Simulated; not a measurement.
The end point of a relaxation of InAs. Space group P6₃mc (No. 186), AFLOW prototype AB_hP8_186_ab_ab (B5, as in SiC). Calculation: PBE (plane waves to 420 eV, PAW, scalar-relativistic).

```cif
data_As4In4
_chemical_formula_sum 'In4 As4'
_space_group_name_H-M_alt 'P 1'
_space_group_IT_number 1
_cell_length_a 4.36985
_cell_length_b 4.36985
_cell_length_c 14.31594
_cell_angle_alpha 90.000
_cell_angle_beta 90.000
_cell_angle_gamma 120.000
loop_
_space_group_symop_operation_xyz
  'x, y, z'
loop_
_atom_site_label
_atom_site_type_symbol
_atom_site_fract_x
_atom_site_fract_y
_atom_site_fract_z
_atom_site_occupancy
In1 In 0.00000 0.00000 0.99999 1
In2 In 0.00000 0.00000 0.49999 1
In3 In 0.66667 0.33333 0.75020 1
In4 In 0.33333 0.66667 0.25020 1
As1 As 0.00000 0.00000 0.81303 1
As2 As 0.00000 0.00000 0.31303 1
As3 As 0.66667 0.33333 0.56241 1
As4 As 0.33333 0.66667 0.06241 1
```

For InAs, the volume per atom is 29.59 Å³. The shortest distances is As–In 2.68 Å and the k-mesh comes out as 9×9×3.

No spin polarisation in the result.

The run could not lose the symmetry of its start.

The first start was generated by placing the elements on the sites of a structure type. Materials Project lists a structure of InAs in the same space group, P6₃mc (No. 186); the sites were not compared with it, nor with measured phases. Known forms of InAs include space group No. 216.
